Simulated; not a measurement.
Cu₃N (ReO3 type, space group Pm-3m)

```
Cu3N
1.0
    3.78721     0.00000     0.00000
    0.00000     3.78721     0.00000
    0.00000     0.00000     3.78721
N Cu
1 3
Direct
  0.00000   0.00000   0.00000
  0.50000   0.00000   0.00000
  0.00000   0.00000   0.50000
  0.00000   0.50000   0.00000
```

In each cell atom 2 (Cu, nearest neighbour N at 1.894 Å; its periodic images, 3.8 Å or more away, move with it) moves by s·(1.000, 0.000, 0.000) (along Cartesian x), the rest being held.

These are r2SCAN (plane waves to 500 eV, PAW, scalar-relativistic) values and carry that method's errors. k mesh 7×7×7 (Γ-centred), Fermi-Dirac smearing 0.05 eV. E stands for the smeared free energy. Left out: 4 of 11 points, with atoms too close for the PAW data. Cu3N is run without spin polarisation. Cu3N was relaxed with its symmetry unable to fall. ΔE is measured from the undisplaced structure.

The scan covers s from -0.342 to 0.342 Å in 7 points.

Question: Is the energy the same for equal positive and negative displacements?

Answer: Even: the same for both signs. With its periodic images moving along, the atom's site symmetry in this cell is 4/mmm.

Question: What force acts on the atom along the line at s = -0.342 Å?

Answer: 11.5 eV/Å.

Question: What is the energy change at s = 0.342 Å?

Answer: 1599 meV/cell.

Question: What is the force constant k = d²E/ds² of this move at s = 0?

Answer: 21.4 eV/Å².

(For displaced atoms, the force is minus the slope of the energy, and its curvature is a force constant, which sets phonon frequencies.)
